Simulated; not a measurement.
A decomposition energy, worked out: TaSi6

The calculation used DFT PBE, scalar-relativistic, plane waves, PAW. Settings: cutoff 420 eV, Γ-centred meshes spaced at most about 0.3 Å⁻¹, and about 0.25 Å⁻¹ or finer for metals (2π included), Gaussian smearing. No spin polarisation.

Formation energies are uncorrected and refer to the elements' standard structures at the same level.

These are static total energies at zero pressure. Spin–orbit coupling, which can matter for Ta, is left out.

A trial structure of TaSi6 (reached from: ordered superstructure of bcc; relaxed: space group R-3m (No. 166), a = 4.392 Å, c = 19.018 Å) has a formation energy of 0.355 eV/atom. It holds Si–Si nets (shortest 2.47 Å). At its composition the lowest mixture among the elements and 4 reference phases computed alike (others may be missing) consists of these:

```tsv
phase	source	ΔE_f (eV/atom)
Si (solid)	element	-0.001
TaSi2 (P6_422)	COD	-0.479
```

The lowest database cell of Si (-0.001) lies slightly below the reference, hence the non-zero entry.

Question: Write the balanced decomposition and find its energy per atom, per formula unit and per mole of formula units.

Answer: Balancing Ta and Si gives TaSi6 → 4 Si + TaSi2. The left side holds 7 atoms, and the products take 4/7 (Si) and 3/7 (TaSi2) of them. The mixture therefore lies at 4/7 × (-0.001) + 3/7 × (-0.479) = -0.206 eV/atom. The reaction energy is -0.206 − (0.355) = -0.561 eV/atom. Times 7 atoms that is -3.927 eV per TaSi6, and times 96.485 it is -379 kJ per mole of TaSi6. Decomposition is downhill, so the trial structure is unstable against this mixture.
